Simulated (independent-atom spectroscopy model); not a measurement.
**X-ray reflectivity of AlAs / V / LiNbO₃ / MoSe₂ / SrTiO₃**

Simulated: specular X-ray reflectivity by Parratt recursion with Névot-Croce roughness and Henke factors; no beam divergence or background; θ is the grazing angle of incidence, not 2θ. Photon energy 8047.8 eV; layers from the top.

```tsv
layer	density (g/cm³)	thickness (nm)	roughness of its top (nm)
AlAs	3.65	15.1	0.41
V	5.37	24.3	0.11
LiNbO₃	4.6	5.7	0.42
MoSe₂	5.97	12.8	0.43
SrTiO₃	5.12	substrate	0.27
```

(θ (°), log₁₀ R): (0.070, -0.01), (0.090, -0.01), (0.110, -0.01), (0.130, -0.01), (0.150, -0.02), (0.170, -0.02), (0.190, -0.03), (0.210, -0.03), (0.230, -0.04), (0.250, -0.06), (0.270, -0.10), (0.290, -0.24), (0.310, -0.89), (0.330, -1.37), (0.350, -0.89), (0.370, -1.16), (0.390, -1.34), (0.410, -1.15), (0.430, -1.36), (0.450, -1.88), (0.470, -2.34), (0.490, -2.37), (0.510, -2.53), (0.530, -3.82), (0.550, -2.70), (0.570, -2.20), (0.590, -2.22), (0.610, -2.50), (0.630, -2.46), (0.650, -2.29), (0.670, -2.35), (0.690, -2.57), (0.710, -2.78), (0.730, -3.02), (0.750, -3.42), (0.770, -3.72), (0.790, -3.82), (0.810, -3.76), (0.830, -3.37), (0.850, -3.19), (0.870, -3.20), (0.890, -3.12), (0.910, -2.94), (0.930, -2.94), (0.950, -3.18), (0.970, -3.57), (0.990, -3.54), (1.010, -3.44), (1.030, -3.67), (1.050, -4.45), (1.070, -5.06), (1.090, -4.05), (1.110, -3.75), (1.130, -3.70), (1.150, -3.85), (1.170, -3.91), (1.190, -3.59), (1.210, -3.40), (1.230, -3.47), (1.250, -3.81)

The reflectivity stays below one half from 0.31° on. Away from its ends the grid shows 8 minima deeper than 0.02 in log₁₀ R, and log₁₀ R is -3.8 at 1.25°. Above the critical angle this step would barely resolve the fastest fringes.
